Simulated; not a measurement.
Ga3Co, in the lowest of the structures calculated here: P4₂/mnm (No. 136), tP16; a = b = 6.168 Å, c = 6.361 Å, α = β = γ = 90.00°; Ga 4c (0.000, 0.500, 0.000); Ga 8j (0.152, 0.152, 0.244); Co 4g (0.346, 0.346, 0.500). The numbers are results of PBEsol (plane waves to 420 eV, PAW, scalar-relativistic), not measurements. Element references, the lowest calculated here: Co (P6₃/mmc, ferromagnetic), Ga (Cmce).

**Question.** Give the formation energy of this P4₂/mnm form of Ga3Co from the elements at the level PBEsol.

**Answer.** -0.30 eV/atom.

**Question.** Is it stable against the other phases calculated?

**Answer.** Yes: the most favourable decomposition, Ga3Co → GaCo + 2 Ga (GaCo Pm-3m, Ga Cmce), costs 0.13 eV/atom.

**Question.** Over what range of chemical potentials is Ga3Co stable among the phases calculated here? Give the corners of its window as Δμ = μ − μ(element).

**Answer.** 
```csv
in equilibrium with,Δμ(Co) (eV),Δμ(Ga) (eV)
Ga,-1.2,0.0
GaCo,-0.4,-0.3
```

The corners are rounded to 0.1 eV. Before rounding, Σ nΔμ at each equals the formation energy, about -1.2 eV per formula unit; the corners carry the error of several atoms' energies, a few 0.01 eV.

Hull of the energies calculated here, no anion corrections, zero temperature, no zero-point energy; an uncalculated phase could lie lower. Energies per atom are rounded to 0.01 eV. The compounds carry no spin polarisation. A magnetic state may lie lower.
